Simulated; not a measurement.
Each is relaxed and computed with r²SCAN in a plane-wave PAW code. Which is the only metal?
A) BaTiO3, Amm2 (Ba on 2a, Ti on 2b, O on 4e, O on 2a)
B) LuCl3, P6_3/mmc (Lu on 2d, Cl on 6h)
C) Ti2AlC, P6_3/mmc (Ti on 4f, Al on 2d, C on 2a)
D) AlN, P6_3mc (Pearson symbol hP12)

C, Ti2AlC, P6_3/mmc (Ti on 4f, Al on 2d, C on 2a). Ti2AlC: metal; AlN: gap 4.44 eV (indirect); BaTiO3: gap 2.66 eV (indirect); LuCl3: gap 4.16 eV. Not the usual ambient phase: AlN, P6_3mc (Pearson symbol hP12); BaTiO3, Amm2 (Ba on 2a, Ti on 2b, O on 4e, O on 2a). Standing as an ambient phase not checked: Ti2AlC, P6_3/mmc (Ti on 4f, Al on 2d, C on 2a); LuCl3, P6_3/mmc (Lu on 2d, Cl on 6h). Weakly bound layers, chains or molecules computed without a dispersion correction, so cells and soft constants are ill determined: LuCl3, P6_3/mmc (Lu on 2d, Cl on 6h). All cells were relaxed under the symmetry of their starts (and spin orders); stability against distortions was not tested throughout. Rows with no word on spin ran without spin polarisation. Spin–orbit coupling is left out wherever it is not named.

Potentials: the later of the program's two PAW sets.
